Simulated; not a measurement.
A starting guess for Mo:

```yaml
crystal:
  lattice:
    - [-1.57500, 1.57500, 1.57500]
    - [1.57500, -1.57500, 1.57500]
    - [1.57500, 1.57500, -1.57500]
  atoms:
    - { symbol: Mo, position: [0.00000, 0.00000, 0.00000] }
```

**Question.** What pressure does plane-wave PAW r²SCAN+D4 find here?

**Answer.** -1.3 GPa.

**Question.** Cell and atoms are relaxed under the start's symmetry. What changes?

**Answer.** The volume shrinks by 0.5 % and the energy changes by 0 meV/atom; space group Im-3m. Structure at the end of this first relaxation, on a 15×15×15 k-mesh:
```yaml
crystal:
  lattice:
    - [-1.57260, 1.57260, 1.57260]
    - [1.57260, -1.57260, 1.57260]
    - [1.57260, 1.57260, -1.57260]
  atoms:
    - { symbol: Mo, position: [0.00000, 0.00000, 0.00000] }
```

Symmetry was held in the r²SCAN+D4 relaxation. No spin polarisation was allowed. The pairwise dispersion correction was not fitted to metals.

Potentials: the earlier of the program's two PAW sets. The files were generated under PBE; for other functionals the program regenerates the frozen cores, and for LDA and PBEsol the local potential too.
